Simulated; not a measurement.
Values for one crystal, relaxed and computed with r²SCAN (plane waves, PAW); other levels are named.

Volume per atom: 22.03 Å³
Electronic character: metallic (no gap)
Formation energy from the elements (no fitted shifts): -1.07 eV/atom
Density of states at the Fermi level: 0.19 states/eV per atom (mean over ±0.08 eV)

Question: Which compound is it?
(A) ZrS, rock salt
(B) EuPAu, P6_3/mmc (Eu on 2a, P on 2c, Au on 2d)
(C) TeO2, CdI2 type
(D) VP, NiAs type

Answer: B, EuPAu, P6_3/mmc (Eu on 2a, P on 2c, Au on 2d)

The workflow started from a Materials Project entry (that database holds measured and hypothetical structures alike); the Crystallography Open Database files this formula in space group No. 194, but the cells were not matched. Its standing as an ambient phase is unchecked. Symmetry was held in the r²SCAN relaxation; its stability against distortions is not shown here. Spin order of the final state: ferromagnetic, chosen from 4 collinear starts compared on coarse meshes (ties went to the first, and starts can fall back to one state), not a proven ground state. The 4f shell is in the valence, and the state reached may lie above the lowest one. Other orbital occupations within this spin state were not tried. No Hubbard U is applied. The references are the lowest solids computed at this level, not always the standard phases. Spin–orbit coupling is left out wherever it is not named.

Potentials: the later of the program's two PAW sets.
